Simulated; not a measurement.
## Tunnel barriers from complex bands

A short materials screen. The current through a thin insulator falls as exp(−2kd), with k the slowest decay constant of states in the gap.

sapphire serves as the reference. The Fermi level is put at mid-gap. Of the planes computed for each crystal, the one with the slowest decay is listed. Wanted: the thickness for 8 decades of attenuation, and how many decades a 2.0 nm film gains over the reference.

Data:

Methods, by column (unnamed code with an older set of its potentials): plane, in the cell as filed, gap, decay constant k, slowest state: r²SCAN, complex band structure, on cells taken as filed or relaxed beforehand.

Definitions used: decades per nm = 2k × 10 Å/ln 10 = 8.686 k; thickness = 8/(decades per nm); extra decades of a 2.0 nm film = 2.0 × (row − reference).

```csv
crystal,"plane, in the cell as filed",gap on the mesh (eV),k at mid-gap (1/Å),planes computed,slowest state,decades per nm,thickness (nm),decades beyond the reference
"Cd2P3Br (Cc, mS24)",(001),1.50,0.194,1,off Γ,1.685,4.75,−3.5
"Li2O2 (P6₃/mmc, hP8)",(001),2.77,0.336,4,at Γ,2.918,2.74,−1.0
"MgV2O6 (C2/m, mS18)",(110),2.87,0.341,3,off Γ,2.962,2.70,−0.9
"sapphire (α-Al2O3), reference",(100),6.76,0.394,1,at Γ,3.422,2.34,0.0
```

Not checked to be the ambient phase: Cd2P3Br (Cc, mS24); Li2O2 (P6₃/mmc, hP8); MgV2O6 (C2/m, mS18). Run without spin polarisation: MgV2O6 (C2/m, mS18). Cells under pressure at the level used (negative: too large): MgV2O6 (C2/m, mS18) −3 GPa, sapphire −7 GPa. Spin–orbit coupling is left out unless named; no shift is given for Cd2P3Br (Cc, mS24).

Worked example:

The steps for Li2O2 (P6₃/mmc, hP8):

decades per nm: 8.686 × 0.336 = 2.918; thickness: 8/2.918 = 2.74 nm; decades beyond the reference: 2.0 × (2.918 − 3.422) = −1.0.

Worked for sapphire:

1. decades per nm: 8.686 × 0.394 = 3.422
2. thickness: 8/3.422 = 2.34 nm

Result:

In order of decades per nm, highest first: sapphire (3.422 ± 0.21), MgV2O6 (C2/m, mS18) (2.962 ± 0.18) ≈ Li2O2 (P6₃/mmc, hP8) (2.918 ± 0.18), Cd2P3Br (Cc, mS24) (1.685 ± 0.10). The ± follows from allowances picked for this note (decay constant k 6 %), carried to first order and added in quadrature; ≈ joins neighbours closer than their two ± added in quadrature. On this figure 0 of 3 candidates do clearly better than the reference.

Caveats:

The gaps are the functional's own, as a rule smaller than measured ones, and k shrinks with them; planes not computed could decay more slowly; interface matching and symmetry filtering by the electrodes are not included. Where several phases of a formula are at hand, those over 0.1 eV/atom above the lowest were not drawn (by r²SCAN where it compared them, else by the largest value; a layered or molecular lowest phase counts only with a dispersion term); other phases could lie lower still. Crystals of Pb, Bi, Tl or Hg, those whose gap spin–orbit coupling moves by over 0.3 eV, and those of Te, I or Sb with no such test at hand were not drawn. Rows were sampled with a lean to familiar crystals, related or not, whatever their agreement with measurement; tables with many equal figures were not kept. Limits of the draw: gap over 1 eV, no layered crystals, primitive or conventional cells alone; no unfamiliar magnets, and cubic perovskites only if shown or known to be stable. As a rule kept out of such tables: 4f compounds, open-shell compounds run without a Hubbard term, cells found unstable in the tests at hand, cells close to a higher symmetry, and runs set to a pressure or over 12 % in volume from the crystal's fullest run.
